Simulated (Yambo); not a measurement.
Yambo run on AlPO₄ (space group C222_1, No. 20). The wavefunctions are norm-conserving PBEsol (Quantum ESPRESSO, 84 Ry, without SOC) ones on a 2×2×2 mesh (32 occupied bands); a = 4.997 Å, b = 4.997 Å, c = 6.947 Å, α = 90.00°, β = 90.00°, γ = 90.20°.

Yambo input:

```
rim_cut
gw0
dyson
el_el_corr
HF_and_locXC
ppa
em1d
RandQpts= 1000000
RandGvec= 1 Ry
EXXRLvcs= 84 Ry
VXCRLvcs= 336 Ry
Chimod= "HARTREE"
% BndsRnXp
 1 | 142 |
%
NGsBlkXp= 4 Ry
% LongDrXp
 1.0 | 1.0 | 1.0 |
%
PPAPntXp= 27.2114 eV
% GbndRnge
 1 | 142 |
%
GTermKind= "BG"
DysSolver= "n"
ExtendOut
% QPkrange
 1 | 1 | 32 | 33 |
%
```

k points by index: 1 = Γ.

Resulting energies as the program prints them:

```
#    K-point    Band    Eo [eV]    E [eV]    E-Eo [eV]    Vxc [eV]    Vnlxc [eV]    Sc|Eo [eV]    Sc|E [eV]    dSc/dw|Eo [eV]    Re(Z)    Im(Z)
#
    1    32    0.000000    -1.779019    -1.779019    -19.85087    -25.74446    3.760318    4.114573    -5.418254    0.833946    -0.001020
    1    33    5.696687    6.849023    1.152337    -9.851612    -5.626734    -2.923347    -3.072542    -3.522865    0.885376    -0.732838E-3
```
(The two width columns are left out.) Convergence of these settings isn't established.

Geometry of the Materials Project entry, not relaxed at this level.
